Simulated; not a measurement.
## Polymorphs and borrowed structures of GeSi

GeSi was placed in 5 structures, borrowed from other compounds or built from prototypes, and relaxed with PBEsol and then r2SCAN+rVV10 in a PAW code, symmetry kept. Energies are static, from a final single point; gaps are the least over its mesh and special points. Simulated, non-magnetic, generated structures, which need not be known phases.

| start | ends in | volume (Å³/atom) | energy, r2SCAN+rVV10 (meV/atom) | gap, r2SCAN+rVV10 (eV) | shaken (PBEsol) |
| --- | --- | --- | --- | --- | --- |
| wurtzite | P6_3mc | 21.15 | 9 | 0.61 | returns (8 atoms) |
| CsCl type | Pm-3m | 16.38 | 682 | metal | falls 191 meV |
| 4H polytype | P6_3mc | 21.14 | 0 | 0.71 | returns (8 atoms) |
| h-MgO type | P6_3/mmc | 20.73 | 443 | metal | falls 330 meV |
| NiAs type | P6_3/mmc | 17.88 | 473 | metal | returns (8 atoms) |

Energies count from the lowest cell; the last column tells what a randomly displaced small cell does when relaxed without symmetry, which tests only the distortions that fit it.

Of the symmetric cells the lowest is the one started from 4H polytype, which ends in P6_3mc (No. 186), 9 meV an atom below the next (wurtzite). With PBEsol some shaken cells land within 15 meV an atom of the lowest symmetric one. Other structures, not tried here, could lie lower.

The falls are PBEsol's, in meV an atom on the shaken cell's own mesh; a cell that falls isn't a minimum, and its place in the table may change once it distorts.

The cells in order of energy (the first three):
- 4H polytype: P6_3mc, 21.14 Å³ an atom. Around Ge lie 4 Si at 2.39 Å; around Ge lie 4 Si at 2.39–2.41 Å; around Si lie 4 Ge at 2.39 Å; around Si lie 4 Ge at 2.39–2.41 Å.
- wurtzite: P6_3mc, 21.15 Å³ an atom. Ge has 4 Si at 2.39–2.41 Å; Si has 4 Ge at 2.39–2.41 Å.
- h-MgO type: P6_3/mmc, 20.73 Å³ an atom. Ge is surrounded by 5 Si at 2.41–2.75 Å; Si is surrounded by 5 Ge at 2.41–2.75 Å.

The lowest symmetric cell:
```yaml
crystal:
  lattice:
    - [3.90234, 0.00000, 0.00000]
    - [-1.95117, 3.37953, 0.00000]
    - [0.00000, 0.00000, 12.82440]
  atoms:
    - { symbol: Ge, position: [0.00000, 0.00000, 0.00061] }
    - { symbol: Ge, position: [0.33333, 0.66667, 0.24967] }
    - { symbol: Ge, position: [0.00000, 0.00000, 0.50061] }
    - { symbol: Ge, position: [0.66667, 0.33333, 0.74967] }
    - { symbol: Si, position: [0.00000, 0.00000, 0.18695] }
    - { symbol: Si, position: [0.33333, 0.66667, 0.43778] }
    - { symbol: Si, position: [0.00000, 0.00000, 0.68695] }
    - { symbol: Si, position: [0.66667, 0.33333, 0.93778] }
```

The runs are scalar-relativistic, without spin-orbit coupling.

Wall time of the runs with 2 to 8 atoms in the input: r2SCAN+rVV10 single point (5 runs), 5.1 to 25 s each; PBEsol relaxation (10 runs), 6.1 s to 9.1 min each; r2SCAN+rVV10 relaxation (5 runs), 9.8 to 51 s each. They ran on 2 to 4 threads of various Arm Neoverse and Intel Xeon processors. Launch command of the longest: `dft run input.yaml --threads 2 --pin off --max-ram 2211MiB --backend cpu --events-out ev --progress --plain --runs-dir out`. This isn't a like-for-like benchmark. The hosts were shared, and the program was a development build.
